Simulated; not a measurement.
A distorted cell of SnSe (rock salt):

```
CELL_PARAMETERS angstrom
      0.00000     3.03044     3.03044
      3.03044     0.00000     3.03044
      3.03044     3.03044     0.00000
ATOMIC_POSITIONS crystal
  Sn 0.49195 0.49195 0.50805
  Se 0.01210 0.01210 0.98790
```

All values below come from PBE (plane waves to 420 eV, PAW, scalar-relativistic). k mesh 9×9×9 (Γ-centred), Fermi-Dirac smearing 0.05 eV. Stress and pressure are positive under compression. With partly filled bands, energies and forces of such displacements shift with the k mesh and the smearing. At this level the bands of SnSe touch or barely overlap. SnSe was relaxed with its symmetry unable to fall. The relaxation of SnSe began in P3_121 and ended in this group. This is one of several known forms of SnSe; the measured ambient cells at hand have space group No. 62.

Task: Predict the force on every atom, in eV/Å.

Result: 
```tsv
atom	Fx	Fy	Fz
Sn1	0.000	0.000	0.007
Se2	0.000	0.000	-0.007
```

Task: Give the stress tensor in GPa and the pressure.

Result: 
```
    0.1      0.0      0.0
    0.0      0.1      0.0
    0.0      0.0      0.5
```
The pressure, a third of the trace, is 0.2 GPa.

(For displaced atoms, the force is minus the slope of the energy, and its curvature is a force constant, which sets phonon frequencies.)
